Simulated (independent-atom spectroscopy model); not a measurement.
Calculated for a thin film: kinematic factor at the mean atomic weight, Rutherford cross section in the laboratory frame with L'Ecuyer screening, area = atoms × cross section. Energy loss, isotope splitting and nuclear resonances are left out, resolution is ideal, and atoms about as light as the ion give no peak. Conditions: 2 MeV ⁴He ions, scattering angle 160°.

Question: Which composition gives this spectrum?

| energy (keV) | relative intensity |
| --- | --- |
| 1615 | 17.8 |
| 1720 | 35.2 |
| 1804 | 100.0 |

In this model the signal per atom, relative to the largest, is 0.267 for the peak at 1615, 0.528 for the peak at 1720, 1.00 for the peak at 1804.

A. Sm₂Ge₅Rh₃
B. SmGe₂Rh₂
C. Sm₂GeRh₃
D. Sm₃Ge₂Rh₂

Answer: D. Assignments: 1615 Ge, 1720 Rh, 1804 Sm. Intensity over signal per atom gives Ge 17.8/0.267 ≈ 67, Rh 35.2/0.528 ≈ 67, Sm 100.0/1.00 ≈ 100, in the ratio 2 : 2 : 3.
